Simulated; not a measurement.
# Energy ranking of SmGaC structures

Computed with an electronic-structure code, DFT PBE, scalar-relativistic, plane waves, PAW, and for the lanthanide a 4f-in-core norm-conserving potential. Settings: cutoff 690 eV, Γ-centred meshes spaced at most about 0.3 Å⁻¹, and about 0.25 Å⁻¹ or finer for metals (2π included), Gaussian smearing. No spin polarisation.

The zero of energy is the elements' standard structures at the same level; no fitted shifts are applied.

Temperature and zero-point effects are left out. The comparison covers the computed candidates alone. For metals, differences of a few meV/atom aren't resolved. The reference form of C is held partly by dispersion forces, which this level lacks.

Invented guesses were relaxed alike, and ends that match in structure were merged. ΔE counts from the first row. Coordination counts C atoms around Ga and Sm (those within 1.25 times the shortest such distance or 1.15 times the sum of covalent radii, 1.27 where that leaves under three; the shortest distance is added where it exceeds 1.18 times the sum of covalent radii). The ends were matched against large subsets of the Crystallography Open Database and the Materials Project, so a missing match doesn't prove that a structure is unreported.

```
#                            reached from  type and space group  atoms  Å³/atom           coordination  ΔE (meV/atom)  gap on mesh (eV)  in databases
1  ErCoC type (Pmmm), changed on relaxing      P4/mmm (No. 123)      3     17.8             Sm 4, Ga 2              0              0.00      no match
2                     NdAlSn type (P-6m2)       P-6m2 (No. 187)      3     15.9             Sm 6, Ga 3             50              0.00      no match
3                  EuZnSi type (P6_3/mmc)    P6_3/mmc (No. 194)      6     15.8             Sm 6, Ga 3             57              0.00      no match
4                  SrAgSb type (P6_3/mmc)    P6_3/mmc (No. 194)      6     17.0  Sm 5, Ga 6 from 3.0 Å            430              0.00      no match
5                             random cell         P4mm (No. 99)      3     20.2  Sm 4, Ga 4 from 2.8 Å            837              0.00      no match
6                             random cell      P4/mmm (No. 123)      3     18.8  Sm 8 from 3.6 Å, Ga 4           1295              0.00      no match
```

The lowest: Space group P4/mmm (No. 123), tetragonal, a = 3.669 Å, c = 3.962 Å. Sm has 4 C at 2.59 Å, 8 Ga at 3.26 Å, 4 Sm at 3.67 Å and 2 Sm at 3.96 Å; around Ga lie 2 C at 1.98 Å, 8 Sm at 3.26 Å and 4 Ga at 3.67 Å; C has 2 Ga at 1.98 Å and 4 Sm at 2.59 Å. Its energy over the elements is −0.05 eV/atom. It lies below the elements, which doesn't yet make it stable against other compounds or structures. An observed structure of this formula, if there is one, may be missing.

Space group P4/mmm (No. 123). a = 3.669 Å, b = 3.669 Å, c = 3.962 Å, α = 90.00°, β = 90.00°, γ = 90.00°
| atom | site | symmetry | x | y | z |
| --- | --- | --- | --- | --- | --- |
| Sm | 1a | 4/mmm | 0.0000 | 0.0000 | 0.0000 |
| Ga | 1d | 4/mmm | 0.5000 | 0.5000 | 0.5000 |
| C | 1c | 4/mmm | 0.5000 | 0.5000 | 0.0000 |

The second: Space group P-6m2 (No. 187), hexagonal, a = 3.568 Å, c = 4.319 Å. Around Sm lie 6 C at 2.98 Å, 6 Ga at 2.98 Å, 6 Sm at 3.57 Å and 2 Sm at 4.32 Å; Ga is surrounded by 3 C at 2.06 Å and 6 Sm at 2.98 Å; C is surrounded by 3 Ga at 2.06 Å and 6 Sm at 2.98 Å. Counting C atoms around Ga and Sm, the first has Sm 4, Ga 2 and the second has Sm 6, Ga 3. Cells relaxed within their symmetry can be saddle points.

```
Sm Ga C
1.0
     3.56796    0.00000    0.00000
    -1.78398    3.08994    0.00000
     0.00000    0.00000    4.31933
Sm Ga C
1 1 1
Direct
  0.00000 0.00000 0.00000
  0.66667 0.33333 0.50000
  0.33333 0.66667 0.50000
```

Some types were kept out of the candidates beforehand, so the set may lack a known form.

The lanthanide is trivalent by construction, without f bands, f moments or other valences. The reference runs of the other elements, and any phases without the lanthanide, used 420 eV, which shifts energies against them by under 10 meV/atom. The lanthanide's reference is the lowest of its hcp, dhcp and fcc cells.
